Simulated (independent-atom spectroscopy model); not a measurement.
Model calculation of the refractive index n = 1 − δ + i β from Henke atomic scattering factors, independent atoms; the tables cover 30 eV to 30 keV.

The intended calculation: YAl₃, density 3.61 g/cm³, photon energy 2984.3 eV.

Task: The run returned δ = 7.628e-02 and β = 1.487e-02. What was wrong with the input?

Result: The density was typed in kg/m³, 1000 times too large, and δ and β scale with it. The sound input gives δ = 7.628e-05 and β = 1.487e-05. The typed input was:

```yaml
formula: YAl3
density: 3610   # g/cm3
photon_energy: 2984.3   # eV
```
